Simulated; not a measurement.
In the unnamed program at the LDA level (PAW), AlAs in the wurtzite structure (P6_3mc) relaxes to a = 3.971 Å, c = 6.529 Å. Al has 4 nearest neighbours from 2.43 Å (tetrahedral); As has 4 nearest neighbours from 2.43 Å (tetrahedral). Against the elements it lies at -45 kJ/mol-atom, with no fitted shifts.

It is gapped at this level: 1.61 eV (indirect). The valence maximum lies at Γ and the conduction minimum on the L–M line, 26 % of the way from L (6 equivalent valleys). Electrons at the band edge weigh 0.19, 0.22, 3.4 mₑ (principal values).

An equation-of-state fit gives a bulk modulus of 75.4 GPa. The relaxed-ion elastic constants in GPa are C11 = 134, C12 = 52.8, C13 = 37.8, C33 = 154, C44 = 32.2. The elastic constants imply a Debye temperature near 381 K. Perturbation theory gives ε∞ = 9.31 (xx = yy), 9.74 (zz). Letting the ions move raises it to ε0 = 11.2 (xx = yy), 12.0 (zz). Born charges are Al +2.14, As -2.14 e. Without the LO–TO term the highest mode at Γ lies at 364 cm^-1.

The first step of the workflow began from a Materials Project structure, measured or hypothetical; the Crystallography Open Database copy checked does not list it. It is not the phase usual at ambient conditions (space group No. 216). The LDA relaxation kept the symmetry of its start; of distortions, only those at the zone centre were tested. The references are the lowest solids computed at this level, not always the standard phases. Spin–orbit coupling is left out wherever it is not named.

Potentials: the later of the program's two PAW sets.
